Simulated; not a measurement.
Question: Free-standing sheets of Tl2GeSe3, P-1 layer and Bi2Se3, quintuple layer layer are relaxed with the unnamed program at the r²SCAN+D4 level (PAW), and their levels computed with HSE06. Aligned at the vacuum level, what band offsets and what type of junction result?

Answer: Tl2GeSe3: VBM -5.29, CBM -2.87 eV; Bi2Se3: VBM -6.39, CBM -4.97 eV. Valence offset 1.09 eV (Tl2GeSe3 higher), conduction offset 2.10 eV (Bi2Se3 lower): type II (staggered).

Natural alignment of Kohn–Sham levels: no interface dipole, strain or quasiparticle shift.

All cells were relaxed under the symmetry of their starts (and spin orders); stability against distortions was not tested throughout. Scalar-relativistic: spin–orbit coupling is off. It shifts band edges strongly in compounds of Bi and Tl, and Bi2Se3's CBM lies only a little above Tl2GeSe3's VBM, so with it the junction could turn out type III (broken gap).

Potentials: the later of the program's two PAW sets.

Edges and masses are those of Kohn–Sham bands, whose gap is no quasiparticle gap.
